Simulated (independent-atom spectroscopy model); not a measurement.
# X-ray reflectivity of Al₂O₃ / Si

Calculated: specular X-ray reflectivity by Parratt recursion with Névot-Croce roughness and Henke factors; no beam divergence or background; θ is the grazing angle of incidence, not 2θ. Photon energy 17479.3 eV; layers from the top.

```
layer  density (g/cm³)  thickness (nm)  roughness of its top (nm)
Al₂O₃             3.43            1.62                       0.37
   Si             2.33       substrate                       0.35
```

(θ (°), log₁₀ R): (0.100, -0.02), (0.150, -1.53), (0.200, -2.08), (0.250, -2.45), (0.300, -2.73), (0.350, -2.97), (0.400, -3.18), (0.450, -3.37), (0.500, -3.55), (0.550, -3.73), (0.600, -3.90), (0.650, -4.08), (0.700, -4.25), (0.750, -4.43), (0.800, -4.62), (0.850, -4.81), (0.900, -5.01), (0.950, -5.22), (1.000, -5.43), (1.050, -5.66), (1.100, -5.88), (1.150, -6.10), (1.200, -6.31), (1.250, -6.48), (1.300, -6.61), (1.350, -6.70), (1.400, -6.77), (1.450, -6.83), (1.500, -6.88), (1.550, -6.95), (1.600, -7.02), (1.650, -7.10), (1.700, -7.20), (1.750, -7.31), (1.800, -7.44), (1.850, -7.57), (1.900, -7.72), (1.950, -7.88), (2.000, -8.05), (2.050, -8.24)

The reflectivity stays below one half from 0.15° on. Away from its ends the grid shows no minima deeper than 0.02 in log₁₀ R, and log₁₀ R is -8.2 at 2.05°.
